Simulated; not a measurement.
InP: computed property card

InP:
```xyz
8
Lattice="4.1526 0.0000 0.0000 -2.0763 3.5962 0.0000 0.0000 0.0000 13.5970" Properties=species:S:1:pos:R:3 pbc="T T T"
In     2.0763     1.1987    13.5970
P      2.0763     1.1987     2.5523
In     0.0000     0.0000     3.4008
P      0.0000     0.0000     5.9443
In     0.0000     2.3975     6.7985
P      0.0000     2.3975     9.3508
In     0.0000     0.0000    10.1994
P      0.0000     0.0000    12.7428
```

Space group P6_3mc (No. 186); conventional cell a = 4.153 Å, b = 4.153 Å, c = 13.597 Å, α = 90.00°, β = 90.00°, γ = 120.00°.

Method: PBEsol (plane waves, PAW). Geometry: relaxed at this level of theory. Other levels are named where they apply.

### Cell and energy

```
Quantity                                                            Result
-----------------------------------------------------  -------------------
Volume per atom                                                   25.38 Å³
Density                                                         4.77 g/cm³
Formation energy from the elements (no fitted shifts)  -20 kJ/mol of atoms
```

### Electronic structure

```
Quantity                                                                           Result
------------------------------------------------  ---------------------------------------
Band gap                                                                 0.60 eV (direct)
Valence-band maximum                                                                 at Γ
Conduction-band minimum                                                              at Γ
Electron effective mass                                              0.049 mₑ (isotropic)
Electron effective mass with spin–orbit coupling                     0.049 mₑ (isotropic)
Hole effective mass, band 1 of 2 at the edge               1.1 along x, 0.99 along z (mₑ)
Hole effective mass, band 2 of 2 at the edge             0.048 along x, 0.99 along z (mₑ)
Hole effective mass with spin–orbit coupling      0.092, 0.092, 1.0 mₑ (principal values)
HSE06 gap on the PBEsol cell                                                      1.48 eV
Gap with spin–orbit coupling                                                      0.57 eV
```

### Mechanics

```
Property                                                                                                        Value
-----------------------------------------------------------  --------------------------------------------------------
Bulk modulus (Birch–Murnaghan fit)                                                                           66.6 GPa
Pressure derivative B′                                                                                            4.6
Elastic constants (relaxed ions, GPa)                        C11 = 113, C12 = 49.0, C13 = 37.3, C33 = 127, C44 = 27.2
Mechanical stability                                                           stable (all eigenvalues of C positive)
Hill bulk and shear moduli                                                                          66.7 and 32.1 GPa
Young's modulus                                                                                              82.9 GPa
Poisson's ratio                                                                                                  0.29
Debye temperature from the elastic constants                                                                    293 K
Piezoelectric stress constants (proper, relaxed ions, C/m²)                                         e31 = e32 = -0.04
```

### Dielectric response

```
Quantity                                                                  Value
----------------------------------------  -------------------------------------
Electronic dielectric constant ε∞ (DFPT)              11.2 (xx = yy), 11.2 (zz)
Born charges (a third of the trace)       In +2.47 to +2.48, P -2.48 to -2.47 e
```

The start of the workflow was typed in or built on a structure type; the Crystallography Open Database copy checked does not list it. It is not the phase usual at ambient conditions (space group No. 216). Symmetry was held in the PBEsol relaxation; its stability against distortions is not shown here. Signs of piezoelectric constants follow the polarity of the cell as given. The references are the lowest solids computed at this level, not always the standard phases. Spin–orbit coupling is left out wherever it is not named.

Potentials: the earlier of the program's two PAW sets. The files were generated under PBE; for other functionals the program regenerates the frozen cores, and for LDA and PBEsol the local potential too.
